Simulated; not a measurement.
**Question.** Monolayer Mo₂Cl₂N (M2XT2 MXene (fcc sites)-type, P-3m1 in the vacuum cell, 5 atoms) is relaxed with plane-wave PAW r²SCAN+D4. What in-plane lattice and thickness result?

**Answer.** a = 2.964 Å; 6.39 Å between the outermost nuclei.

Electronic character: metallic. Work function: 4.33 eV. Gap with spin–orbit coupling: none. Bader charges: Cl -0.57, Mo +1.32, N -1.51 e.

The layer was typed in or built on a layer type; whether it exists free-standing was not checked. The r²SCAN+D4 relaxation kept the symmetry of its start; its stability against distortions is not shown here. The workflow began spin-polarised and lost its moments. Scalar-relativistic: spin–orbit coupling is off unless named, which matters more the heavier the elements.

Potentials: the later of the program's two PAW sets.
